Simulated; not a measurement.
Zr (bcc (W type), space group No. 229) at seven volumes, PBE (plane waves, PAW), scaled uniformly. One row is withheld.

| V (Å³/atom) | P (GPa) |
|---|---|
| 20.780 | 9.48 |
| 21.466 | 5.96 |
| 22.151 | 2.80 |
| 22.836 | 0.00 |
| 23.521 | -2.48 |
| 24.206 | ? |
| 24.891 | -6.63 |

Fit the shown pressures and predict the withheld one.

P = (3/2)B₀(x^(7/2) − x^(5/2))[1 + (3/4)(B′ − 4)(x − 1)] with x = (V₀/V)^(2/3). Least squares on the six rows gives V₀ = 22.838 Å³/atom, B₀ = 87.7 GPa, B′ = 2.95. At V = 24.206, x = 0.9620 and P = -4.68 GPa. The run itself gave -4.68 GPa.

Space group Im-3m (bcc (W type)). This is a known high-temperature phase of the composition, computed here at zero pressure and temperature. The cell was relaxed with PBE under the symmetry of its start. At this level the phase is mechanically unstable. The run is not spin-polarised.

Potentials: the later of the program's two PAW sets.
